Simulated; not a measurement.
SrHfO₃:
```yaml
crystal:
  lattice:
    - [4.06824, 0.00000, 0.00000]
    - [0.00000, 4.06824, 0.00000]
    - [0.00000, 0.00000, 4.06824]
  atoms:
    - { symbol: Sr, position: [0.50000, 0.50000, 0.50000] }
    - { symbol: Hf, position: [0.00000, 0.00000, 0.00000] }
    - { symbol: O, position: [0.00000, 0.50000, 0.00000] }
    - { symbol: O, position: [0.50000, 0.00000, 0.00000] }
    - { symbol: O, position: [0.00000, 0.00000, 0.50000] }
```

Tensor components refer to the Cartesian frame of this cell.

Task: Give the high-frequency dielectric tensor and the Born effective charge tensors of the independent atoms from DFPT, LDA in a plane-wave PAW code.

Result: 
ε∞:
```
4.48  0.00  0.00
0.00  4.48  0.00
0.00  0.00  4.48
```
Z* of atom 1 (Sr), rows: field, columns: displacement, in e:
```
2.59  0.00  0.00
0.00  2.59  0.00
0.00  0.00  2.59
```
Z* of atom 2 (Hf), rows: field, columns: displacement, in e:
```
5.80  0.00  0.00
0.00  5.80  0.00
0.00  0.00  5.80
```
Z* of atom 3 (O), rows: field, columns: displacement, in e:
```
-1.87   0.00   0.00
 0.00  -4.64   0.00
 0.00   0.00  -1.87
```

Space group Pm-3m (cubic perovskite). The workflow started from a Materials Project entry (that database holds measured and hypothetical structures alike); the Crystallography Open Database files this formula in space group No. 221, but the cells were not matched. Whether it is the stable phase at ambient conditions was not checked. The cell was relaxed with LDA under the symmetry of its start. At this level the phase is dynamically unstable (imaginary phonons). The run is not spin-polarised. Scalar-relativistic: spin–orbit coupling is off unless named, which matters more the heavier the elements.

Potentials: the later of the program's two PAW sets.
